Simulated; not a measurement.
**Question.** YIn (CsCl type, Pm-3m) is relaxed with DFT-r²SCAN with PAW potentials. What lattice parameters of the conventional cell result?

**Answer.** a = 3.756 Å.

The first step of the workflow began from a Materials Project structure, measured or hypothetical; the Crystallography Open Database files this formula in space group No. 221, but the cells were not matched. Whether it is the stable phase at ambient conditions was not checked. The cell was relaxed with r²SCAN under the symmetry of its start; its stability against distortions is not shown here. The run is not spin-polarised.

Potentials: the later of the program's two PAW sets.
